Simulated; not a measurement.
According to DFT-PBEsol with PAW potentials, SnC in the wurtzite structure (P6_3mc) relaxes to a = 3.553 Å, c = 5.818 Å. Sn has 4 nearest neighbours from 2.18 Å (tetrahedral); C has 4 nearest neighbours from 2.18 Å (tetrahedral). Its formation energy from the elements is 0.78 eV/atom, with no fitted shifts.

It is gapped at this level: 0.96 eV (direct). The valence maximum lies at Γ and the conduction minimum at Γ. Gap from PBEsol with spin–orbit coupling: 0.95 eV. The electron mass is 0.086, 0.10, 0.10 mₑ (principal values).

The bulk modulus is 1350 kbar. The relaxed-ion elastic constants in GPa are C11 = 268, C12 = 83.4, C13 = 54.7, C33 = 298, C44 = 74.8. The elastic constants imply a Debye temperature near 475 K. Perturbation theory gives ε∞ = 9.68 (xx = yy), 10.1 (zz). Born charges are Sn +2.86, C -2.86 e. Without the LO–TO term the highest mode at Γ lies at 637 cm⁻¹.

The start of the workflow was typed in or built on a structure type; neither database checked (COD, Materials Project) lists it. Its standing as an ambient phase is unchecked. The PBEsol relaxation kept the symmetry of its start; of distortions, only those at the zone centre were tested. Its formation energy is positive at this level, so the cell may be metastable or incomplete. The references are the lowest solids computed at this level, not always the standard phases. Scalar-relativistic: spin–orbit coupling is off unless named, which matters more the heavier the elements.

Potentials: the earlier of the program's two PAW sets. The files were generated under PBE; for other functionals the program regenerates the frozen cores, and for LDA and PBEsol the local potential too.
